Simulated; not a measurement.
### Question
Each is relaxed and computed with PBE in a plane-wave PAW code. Which is the only metal?
(A) InSb, P3_121 (In on 3a, Sb on 3b)
(B) InP, zinc blende
(C) ZnIn2O4, I-4 (In on 2b, In on 2d, Zn on 2a, O on 8g)
(D) SiO2, P3_121 (Si on 3a, O on 6c)

### Answer
A, InSb, P3_121 (In on 3a, Sb on 3b). InSb: metal; ZnIn2O4: gap 0.88 eV (direct); SiO2: gap 5.68 eV (indirect); InP: gap 0.44 eV (direct). Constructed cells (a structure type filled with these elements, in neither database checked): ZnIn2O4, I-4 (In on 2b, In on 2d, Zn on 2a, O on 8g). Typed or built starts, not in the databases checked: InSb, P3_121 (In on 3a, Sb on 3b). Not the usual ambient phase: InSb, P3_121 (In on 3a, Sb on 3b). All cells were relaxed under the symmetry of their starts (and spin orders); stability against distortions was not tested throughout. Scalar-relativistic: spin–orbit coupling is off unless named, which matters more the heavier the elements.

Potentials: the earlier of the program's two PAW sets.
